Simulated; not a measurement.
AlNi:
```xyz
8
Lattice="3.6828 0.0000 0.0000 0.0000 3.6828 0.0000 0.0000 0.0000 7.1738" Properties=species:S:1:pos:R:3 pbc="T T T"
Al     0.0000     1.8414     0.0000
Ni     1.8414     1.8414     5.4217
Al     1.8414     0.0000     0.0000
Al     0.0000     0.0000     5.1220
Ni     0.0000     1.8414     3.5869
Ni     1.8414     1.8414     1.7521
Ni     1.8414     0.0000     3.5869
Al     0.0000     0.0000     2.0518
```

Relaxed with PBEsol. Special points in fractions of this cell's reciprocal vectors: Γ (0.000, 0.000, 0.000); X (0.000, 0.500, 0.000); M (0.500, 0.500, 0.000); Z (0.000, 0.000, 0.500); R (0.000, 0.500, 0.500); A (0.500, 0.500, 0.500).

**Question.** List the band energies nearest the Fermi level at these points for the unnamed program at the PBEsol level (PAW).

**Answer.** In eV from the Fermi level; about four levels below and three above (degenerate sets whole), none deeper than 8.9 eV; points with the same levels are listed once.

```tsv
k	below	above
Γ	-0.84 -0.71 -0.40 -0.19	1.13 2.84 2.84
X	-1.08 -0.97 -0.71 -0.49	2.05 2.07 3.28
M	-1.29 -0.61 -0.31 -0.31	0.43 0.59 1.70 1.70
Z	-1.10 -0.80 -0.71 -0.19	0.31 0.31 0.54 0.54
R	-1.37 -1.25 -1.00 -0.42	0.16 0.58 1.22
A	-1.33 -1.33 -1.33 -1.32 -0.62	0.05 0.05 0.61
```

Space group P4/mmm. The start of the workflow was typed in or built on a structure type; neither database checked (COD, Materials Project) lists it. It is not the phase usual at ambient conditions (space group No. 221). Symmetry was held in the PBEsol relaxation; its stability against distortions is not shown here. The workflow began spin-polarised and lost its moments.

Potentials: the earlier of the program's two PAW sets. The files were generated under PBE; for other functionals the program regenerates the frozen cores, and for LDA and PBEsol the local potential too.
